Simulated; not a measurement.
Sc₂Si₂O₇:
```cif
data_O7Sc2Si2
_chemical_formula_sum 'Sc2 Si2 O7'
_space_group_name_H-M_alt 'P 1'
_space_group_IT_number 1
_cell_length_a 5.33951
_cell_length_b 5.33951
_cell_length_c 4.69533
_cell_angle_alpha 82.357
_cell_angle_beta 97.643
_cell_angle_gamma 74.705
loop_
_space_group_symop_operation_xyz
  'x, y, z'
loop_
_atom_site_label
_atom_site_type_symbol
_atom_site_fract_x
_atom_site_fract_y
_atom_site_fract_z
_atom_site_occupancy
Sc1 Sc 0.69045 0.69045 0.00000 1
Sc2 Sc 0.30955 0.30955 0.00000 1
Si1 Si 0.22611 0.77389 0.40729 1
Si2 Si 0.77389 0.22611 0.59271 1
O1 O 0.60475 0.07761 0.78812 1
O2 O 0.39525 0.92239 0.21188 1
O3 O 0.07761 0.60475 0.21188 1
O4 O 0.92239 0.39525 0.78812 1
O5 O 0.00000 0.00000 0.50000 1
O6 O 0.60308 0.39692 0.27858 1
O7 O 0.39692 0.60308 0.72142 1
```

Relaxed with PBEsol.

**Question.** Which orbitals make up the states near the band edges at the PBEsol level (PAW)?

**Answer.** Top 1 eV of the valence band: O 2p 94 %. Bottom 1 eV of the conduction band: Sc 3d 87 %, O 2p 6 %. Projections are on Löwdin-orthogonalised atomic valence shells; empty p or d shells of many metals are not among them.

**Question.** Tabulate the density of states.

**Answer.** States/eV per cell of 11 atoms, in 0.25 eV bins, energy from the valence-band maximum.

| E (eV) | total | O 2p | Sc 3d | Si 3p |
|---|---|---|---|---|
| -7.85 | 0.05 | 0.03 | 0.00 | 0.00 |
| -7.60 | 5.10 | 3.41 | 0.10 | 0.28 |
| -7.35 | 2.85 | 1.92 | 0.04 | 0.19 |
| -7.10 | 0.00 | 0.00 | 0.00 | 0.00 |
| -6.85 | 0.00 | 0.00 | 0.00 | 0.00 |
| -6.60 | 0.00 | 0.00 | 0.00 | 0.00 |
| -6.35 | 0.00 | 0.00 | 0.00 | 0.00 |
| -6.10 | 0.00 | 0.00 | 0.00 | 0.00 |
| -5.85 | 2.38 | 1.62 | 0.16 | 0.09 |
| -5.60 | 3.63 | 2.48 | 0.22 | 0.16 |
| -5.35 | 1.69 | 1.18 | 0.10 | 0.10 |
| -5.10 | 3.57 | 2.57 | 0.22 | 0.49 |
| -4.85 | 4.09 | 3.00 | 0.26 | 0.53 |
| -4.60 | 7.03 | 5.28 | 0.49 | 0.82 |
| -4.35 | 4.04 | 3.01 | 0.29 | 0.47 |
| -4.10 | 5.98 | 4.41 | 0.42 | 0.76 |
| -3.85 | 6.24 | 4.72 | 0.39 | 0.73 |
| -3.60 | 5.00 | 3.87 | 0.29 | 0.50 |
| -3.35 | 6.44 | 5.09 | 0.38 | 0.53 |
| -3.10 | 4.54 | 3.67 | 0.28 | 0.27 |
| -2.85 | 8.53 | 7.15 | 0.73 | 0.22 |
| -2.60 | 10.81 | 9.22 | 0.94 | 0.18 |
| -2.35 | 10.65 | 9.22 | 0.89 | 0.14 |
| -2.10 | 8.96 | 7.82 | 0.70 | 0.10 |
| -1.85 | 7.43 | 6.56 | 0.47 | 0.10 |
| -1.60 | 7.85 | 7.08 | 0.40 | 0.10 |
| -1.35 | 8.69 | 7.99 | 0.33 | 0.11 |
| -1.10 | 7.96 | 7.34 | 0.36 | 0.07 |
| -0.85 | 9.88 | 9.10 | 0.53 | 0.06 |
| -0.60 | 11.39 | 10.74 | 0.38 | 0.06 |
| -0.35 | 6.19 | 5.92 | 0.15 | 0.03 |
| -0.10 | 7.02 | 6.73 | 0.17 | 0.03 |
| 0.15 | 0.00 | 0.00 | 0.00 | 0.00 |
| 0.40 | 0.00 | 0.00 | 0.00 | 0.00 |
| 0.65 | 0.00 | 0.00 | 0.00 | 0.00 |
| 0.90 | 0.00 | 0.00 | 0.00 | 0.00 |
| 1.15 | 0.00 | 0.00 | 0.00 | 0.00 |
| 1.40 | 0.00 | 0.00 | 0.00 | 0.00 |
| 1.65 | 0.00 | 0.00 | 0.00 | 0.00 |
| 1.90 | 0.00 | 0.00 | 0.00 | 0.00 |
| 2.15 | 0.00 | 0.00 | 0.00 | 0.00 |
| 2.40 | 0.00 | 0.00 | 0.00 | 0.00 |
| 2.65 | 0.00 | 0.00 | 0.00 | 0.00 |
| 2.90 | 0.00 | 0.00 | 0.00 | 0.00 |
| 3.15 | 0.00 | 0.00 | 0.00 | 0.00 |
| 3.40 | 0.00 | 0.00 | 0.00 | 0.00 |
| 3.65 | 0.00 | 0.00 | 0.00 | 0.00 |
| 3.90 | 0.00 | 0.00 | 0.00 | 0.00 |
| 4.15 | 0.00 | 0.00 | 0.00 | 0.00 |
| 4.40 | 0.15 | 0.01 | 0.14 | 0.00 |
| 4.65 | 1.82 | 0.09 | 1.66 | 0.01 |
| 4.90 | 5.60 | 0.34 | 4.95 | 0.08 |
| 5.15 | 10.19 | 0.67 | 8.76 | 0.19 |
| 5.40 | 14.29 | 0.98 | 12.53 | 0.17 |
| 5.65 | 15.36 | 1.39 | 13.21 | 0.15 |
| 5.90 | 0.58 | 0.06 | 0.51 | 0.00 |
| 6.15 | 0.08 | 0.00 | 0.02 | 0.00 |
| 6.40 | 0.88 | 0.05 | 0.47 | 0.01 |
| 6.65 | 6.04 | 0.39 | 4.05 | 0.16 |
| 6.90 | 8.57 | 0.75 | 5.89 | 0.42 |
| 7.15 | 8.43 | 0.99 | 5.71 | 0.46 |
| 7.40 | 7.53 | 1.17 | 5.22 | 0.24 |
| 7.65 | 2.41 | 0.42 | 1.50 | 0.07 |
| 7.90 | 1.30 | 0.20 | 0.43 | 0.10 |
| 8.15 | 1.26 | 0.18 | 0.25 | 0.13 |
| 8.40 | 1.23 | 0.17 | 0.15 | 0.16 |
| 8.65 | 1.48 | 0.21 | 0.11 | 0.24 |
| 8.90 | 1.98 | 0.29 | 0.11 | 0.42 |
| 9.15 | 1.92 | 0.29 | 0.09 | 0.52 |

Space group C2/m. The first step of the workflow began from a Materials Project structure, measured or hypothetical; the Crystallography Open Database files this formula in space group No. 12, but the cells were not matched. Its standing as an ambient phase is unchecked. The PBEsol relaxation kept the symmetry of its start; its stability against distortions is not shown here. No spin polarisation was allowed.

Potentials: the later of the program's two PAW sets.
